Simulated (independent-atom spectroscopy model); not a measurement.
**Sm₂Mn₂Al₂Fe₁₃: ion backscattering**

Material: Sm₂Mn₂Al₂Fe₁₃, density 7.622 g/cm³ (from a DFT-relaxed cell). Simulated ion backscattering from a thin film (Rutherford cross sections with L'Ecuyer screening, mean atomic weights, no energy loss or resonances); ideal resolution, and atoms about as light as the ion give no peak.

Conditions: 0.1 MeV ¹H ions, scattering angle 165°.

```tsv
energy (keV)	assignment	relative intensity	kinematic factor	cross section (b/sr)
86.3	Al	3.9	0.8634	22.3
93.0	Mn	14.3	0.9304	80.7
93.2	Fe	100.0	0.9315	87.1
97.4	Sm	80.0	0.9740	453
```

Q: How do the shares of the listed intensity compare with the atomic fractions?

A: Fe: 50.5 % of the intensity, 68.4 % of the atoms; Sm: 40.4 % of the intensity, 10.5 % of the atoms; Mn: 7.2 % of the intensity, 10.5 % of the atoms; Al: 2.0 % of the intensity, 10.5 % of the atoms. The Rutherford cross section grows roughly as Z².
